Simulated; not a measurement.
**CmI (space group P6_3/mmc, from a cell of LaI)**

The computed numbers are results of PBE+U (U_eff = 4 eV on Cm 5f), scalar-relativistic (collinear spin) in a plane-wave PAW code at 420 eV, 8×8×4 k-mesh, Gaussian smearing of 0.05 eV. The datasets are the program's generated set soft_2.

```
Cm I
1.0
     3.81071    0.00000    0.00000
    -1.90536    3.30017    0.00000
     0.00000    0.00000   10.06725
Cm I
2 2
Direct
  0.00000 0.00000 0.00000
  0.00000 0.00000 0.50000
  0.33333 0.66667 0.25000
  0.66667 0.33333 0.75000
```

The structure was built from a prototype; whether the compound forms in it isn't claimed.

The geometry is fixed. Moments are started on Cm in several ways. Signs follow the order of those atoms. q is the propagation vector of an order in a doubled cell, in units of this cell's reciprocal vectors; doubled cells take an equivalent mesh or are counted from a ferromagnetic run in the same cell, unless said otherwise. Energies count from the first row, the state in which the cell was relaxed.

The starts:
- ferromagnetic
- no spin polarisation
- antiferromagnetic in the cell, signs +-
- antiparallel, q = (0, 0, 1/2), signs ++--
- antiparallel, q = (0, 1/2, 0), signs ++--

(1) Which start ends lowest?

Answer:

(1) Lowest: antiparallel, q = (0, 1/2, 0), signs ++--.

```tsv
start	largest typed moment (μB)	ΔE (meV/atom)	gap on the mesh (eV)	P (GPa)	final spin moments (μB)
ferromagnetic	7.71*	0.0	metal	0.0	Cm 7.01
no spin polarisation	0.00	2779.4	metal	2.6	none
antiferromagnetic in the cell, signs +-	7.00*	-11.1	metal	0.1	Cm 7.07, -7.07
antiparallel, q = (0, 0, 1/2), signs ++--	7.00*	-7.5	metal	0.0	Cm 7.05, -7.05
antiparallel, q = (0, 1/2, 0), signs ++--	7.00*	-35.3	metal	0.0	Cm 7.14, -7.14
```

A star marks runs that didn't start from the typed moments alone: they went on from the state of an earlier run.

The program noted a lower state or an instability beside: antiparallel, q = (0, 0, 1/2), signs ++--. The lower rows of the table may be what it saw.

The row without spin polarisation prices the pairing of the open shell's electrons, in one of several fillings that the shell can take under U, not a magnetic ordering energy.

Only orders that fit these small cells were tried, so the real crystal's order may be another.

No spin–orbit coupling, a notable omission for heavy elements. Site moments are of spin, integrated over atomic spheres.

The open shells may stand above their lowest state.

Time and hardware: 7 of the runs behind this (inputs of 4 to 8 atoms) needed 7.7 s to 4.3 min of wall time each (median 25 s), on 2 threads of Intel Xeon 6975P-C (Granite Rapids). Among them: PBE+U single point (5 runs, 4 to 8 atoms), 7.7 to 37 s each; PBE+U fixed-volume relaxation (4 atoms), 25 s. Launch command: `dft run input.yaml --threads 2 --pin off --max-ram 3072MiB --backend cpu --events-out ev --progress --plain --runs-dir out`. This isn't a like-for-like benchmark. The hosts were shared, so the times are rough. The program was a development build.
